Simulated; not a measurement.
SiO2 in space group P3_221 (No. 154; Si on 3a, O on 6c) at seven volumes, plane-wave PAW r²SCAN, shape and atoms relaxed at each. One row is withheld.

```
V (Å³/atom)  P (GPa)  gap on the k-mesh (eV)
-----------  -------  ----------------------
11.482          4.69                    6.96
11.860             ?                       ?
12.239          1.27                    6.72
12.617          0.00                    6.61
12.996         -1.03                    6.50
13.374         -1.92                    6.40
13.753         -2.82                    6.28
```

Question: Fit the shown pressures and predict the withheld one.

Answer: P = (3/2)B₀(x^(7/2) − x^(5/2))[1 + (3/4)(B′ − 4)(x − 1)] with x = (V₀/V)^(2/3). Least squares on the six rows gives V₀ = 12.624 Å³/atom, B₀ = 39.4 GPa, B′ = 4.71. At V = 11.860, x = 1.0425 and P = 2.85 GPa. The run itself gave 2.81 GPa.

Question: Do the same for the gap.

Answer: A parabola in y = ln(V/V₀) gives E_g = 6.61 + (-3.7)y + (0)y² eV; at y = -0.0624 that is 6.84 eV. The run gave 6.83 eV.

The cell was relaxed with r²SCAN under the symmetry of its start; phonons on a q-mesh show no instability.

Potentials: the later of the program's two PAW sets.
